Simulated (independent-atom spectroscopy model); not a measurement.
# X-ray reflectivity of TiO₂ / SiC

Simulated: specular X-ray reflectivity by Parratt recursion with Névot-Croce roughness and Henke factors; no beam divergence or background; θ is the grazing angle of incidence, not 2θ. Photon energy 8047.8 eV; layers from the top.

```
layer  density (g/cm³)  thickness (nm)  roughness of its top (nm)
 TiO₂             3.73            18.4                        0.8
  SiC             3.21       substrate                       0.63
```

```
θ (°)  log₁₀ R
  0.1    -0.02
 0.15    -0.03
  0.2    -0.05
 0.25    -0.10
  0.3    -0.66
 0.35    -1.37
  0.4    -1.72
 0.45    -1.88
  0.5    -2.18
 0.55    -2.53
  0.6    -2.68
 0.65    -2.75
  0.7    -2.95
 0.75    -3.24
  0.8    -3.44
 0.85    -3.47
  0.9    -3.56
 0.95    -3.80
    1    -4.07
 1.05    -4.15
  1.1    -4.16
 1.15    -4.30
  1.2    -4.58
 1.25    -4.81
  1.3    -4.81
 1.35    -4.84
  1.4    -5.03
 1.45    -5.35
  1.5    -5.51
 1.55    -5.46
  1.6    -5.53
 1.65    -5.78
  1.7    -6.14
 1.75    -6.21
  1.8    -6.14
 1.85    -6.25
  1.9    -6.59
 1.95    -6.97
    2    -6.91
 2.05    -6.84
```

The reflectivity stays below one half from 0.3° on. Away from its ends the grid shows 3 minima deeper than 0.02 in log₁₀ R, and log₁₀ R is -6.8 at 2.05°.
